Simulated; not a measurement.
Input:

Starting cell, HgS (cinnabar type, space group P3_221):

```xyz
6
Lattice="4.4649 0.0000 0.0000 -2.2325 3.8667 0.0000 0.0000 0.0000 9.7582" Properties=species:S:1:pos:R:3 pbc="T T T"
Hg     3.4345     0.0000     6.5055
Hg    -1.7172     2.9743     3.2527
Hg     0.5152     0.8924     0.0000
S      1.9953     0.0000     1.6264
S     -0.9976     1.7280     8.1319
S      1.2348     2.1388     4.8791
```

In this cell atom 3 (Hg, nearest neighbour S at 2.373 Å; its periodic images, 4.5 Å or more away, move with it) is moved by s along Cartesian [110], unit vector (0.707, 0.707, 0.000); all other atoms and the cell stay fixed.

Method: PBE (plane waves to 420 eV, PAW, scalar-relativistic). k mesh 7×7×3 (Γ-centred), Fermi-Dirac smearing 0.05 eV. Energies are smeared free energies. HgS was relaxed with its symmetry unable to fall. Spin-orbit coupling is left out, though Hg is heavy. The relaxed volume of HgS is well above the measured one; the method has no dispersion term. The zero of ΔE is the undisplaced structure.

The scan covers s from -0.470 to 0.470 Å in 11 points.

**Question.** Is the energy the same for displacements of ±0.470 Å, and if not, which side lies higher?

**Answer.** Not even: the negative side lies higher at ±0.470 Å. With its periodic images moving along, the atom's site symmetry in this cell is 2.

**Question.** What is the energy change at s = 0.470 Å?

**Answer.** 200.6 meV/cell.

**Question.** What is the force constant k = d²E/ds² of this move at s = 0?

**Answer.** 2.21 eV/Å².

(A displaced cell: forces are minus the slopes of the energy, force constants its curvatures, and phonons follow from these.)
